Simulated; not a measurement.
CoGe2 (space group Cmce)

```
CoGe2
1.0
    5.37844    -2.79596     0.00000
    5.37844     2.79596     0.00000
    0.00000     0.00000     5.59015
Co Ge
4 8
Direct
  0.11675   0.11675   0.50000
  0.88325   0.88325   0.50000
  0.38325   0.38325   0.00000
  0.61675   0.61675   0.00000
  0.15877   0.84123   0.15857
  0.84123   0.15877   0.84143
  0.34123   0.65877   0.65857
  0.65877   0.34123   0.34143
  0.50187   0.99813   0.25000
  0.49813   0.00187   0.75000
  0.99813   0.50187   0.75000
  0.00187   0.49813   0.25000
```

The volume is varied about the relaxed value V₀ at fixed cell shape. The atoms relax within the cell's symmetry.

These are PBEsol (plane waves to 420 eV, PAW, scalar-relativistic) values and carry that method's errors. k mesh 8×8×7 (Γ-centred), Fermi-Dirac smearing 0.05 eV. E stands for the smeared free energy. Stress and pressure are positive under compression. With the shape held, the modulus is that of even scaling; a crystal free to change shape is softer. At this level CoGe2 is a metal. CoGe2 is run without spin polarisation. CoGe2 was relaxed with its symmetry unable to fall. This structure of CoGe2 comes from the Materials Project and wasn't matched to a measured cell, so whether it has been observed is unchecked. ΔE is measured from the relaxed starting cell. The last digit holds for this mesh only.

```csv
V (Å³/atom),ΔE (meV/atom)
11.769,229.2
12.329,117.9
12.890,48.2
13.450,withheld
14.011,0.0
14.571,9.5
15.132,35.3
15.692,73.9
16.252,122.5
```

Question: Fit a third-order Birch-Murnaghan form (E₀, V₀, B₀, B₀′ free) to the given rows and predict ΔE at V = 13.450.

Answer: Least squares on the 8 given rows: ΔE = E₀ + (9V₀B₀/16)·y²·[2 + (B₀′ − 4)y], y = (V₀/V)^(2/3) − 1, with V₀ = 14.011 Å³/atom, B₀ = 145.9 GPa (160.2 GPa = 1 eV/Å³; the term in eV is multiplied by 1000), B₀′ = 4.81, E₀ = 0.09 meV/atom; root-mean-square residual 0.07 meV/atom. At 13.450 the fit gives 11.2 meV/atom; the calculation gives 11.1 meV/atom, so the interpolation is off by 0.1 (+0.9 %). For the pressure the fit gives 6.6 GPa against the computed 6.6 GPa.

(A scan under strain: stresses follow from slopes of the energy per volume, elastic moduli from its curvatures.)
